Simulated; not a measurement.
C in space group P6_3/mmc (No. 194; C on 4f, C on 4f, C on 4e) at seven volumes, PBE in a plane-wave PAW code, shape and atoms relaxed at each. One row is withheld.

| V (Å³/atom) | P (GPa) | gap on the k-mesh (eV) |
|---|---|---|
| 5.185 | 48.59 | 4.69 |
| 5.356 | ? | ? |
| 5.527 | 13.97 | 4.52 |
| 5.698 | 0.01 | 4.44 |
| 5.869 | -12.11 | 4.37 |
| 6.040 | -22.64 | 4.30 |
| 6.211 | -31.77 | 4.23 |

Question: Fit the shown pressures and predict the withheld one.

Answer: P = (3/2)B₀(x^(7/2) − x^(5/2))[1 + (3/4)(B′ − 4)(x − 1)] with x = (V₀/V)^(2/3). Least squares on the six rows gives V₀ = 5.698 Å³/atom, B₀ = 433 GPa, B′ = 3.70. At V = 5.356, x = 1.0421 and P = 30.05 GPa. The run itself gave 30.05 GPa.

Question: Do the same for the gap.

Answer: A parabola in y = ln(V/V₀) gives E_g = 4.44 + (-2.5)y + (1)y² eV; at y = -0.0619 that is 4.60 eV. The run gave 4.60 eV.

The first step of the workflow began from a Materials Project structure, measured or hypothetical. It is the 6H polytype of diamond (six bilayers per cell, every atom fourfold bonded), not graphite or lonsdaleite, which share this space group. The PBE relaxation kept the symmetry of its start; its stability against distortions is not shown here.

Potentials: the later of the program's two PAW sets.
